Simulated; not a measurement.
# SnPb2O3 and its competing phases

Theory: DFT PBE, scalar-relativistic, plane waves, PAW. Settings: cutoff 420 eV, Γ-centred meshes spaced at most about 0.3 Å⁻¹, and about 0.25 Å⁻¹ or finer for metals (2π included), Gaussian smearing. No spin polarisation.

Formation energies are uncorrected and refer to the elements' standard structures at the same level (O₂ as a molecule). The references include grey tin.

These are static total energies at zero pressure. Weakly bound directions are ill-defined at this level, which has no dispersion term (SnO P4/nmm). Spin–orbit coupling, which can matter for Pb, is left out.

The competitors are the elements and 15 reference phases of this chemical system (from databases or known types, among them Pb2O, Pb2O3, Pb3O4, PbO, PbO2, Sn2O, Sn3O, Sn3O4), relaxed at the same level; other known phases may be missing.

The candidate was reached from: random cell.

Space group P-6m2 (No. 187). a = 5.027 Å, b = 5.027 Å, c = 8.614 Å, α = 90.00°, β = 90.00°, γ = 120.00°
```csv
atom,site,symmetry,x,y,z
Sn,1e,-6m2,0.6667,0.3333,0.0000
Pb,1f,-6m2,0.6667,0.3333,0.5000
Pb,1b,-6m2,0.0000,0.0000,0.5000
O,1d,-6m2,0.3333,0.6667,0.5000
O,2i,3m.,0.6667,0.3333,0.2301
```

The lowest competing mixture at this composition:

| phase | space group | source | share of atoms | ΔE_f (eV/atom) |
| --- | --- | --- | --- | --- |
| Pb | - | element | 0.1111 | -0.0066 |
| SnO | P4/nmm (No. 129) | COD | 0.1111 | -1.261 |
| SnPb2O4 | P4_2/mbc (No. 135) | Materials Project | 0.7778 | -1.355 |

The lowest database cell of Pb (-0.0066) lies slightly below the reference, hence the non-zero entry.

Problem. What are the hull's energy here, the candidate's formation energy and its margin?

Solution. The hull lies at -1.195 eV/atom, the weighted sum of the last column. The candidate has -0.015 eV/atom, which is 1.18 eV/atom above it. The candidate matches no cell in the subsets of the Crystallography Open Database and the Materials Project at hand. The margin is far too high for a likely synthesis.
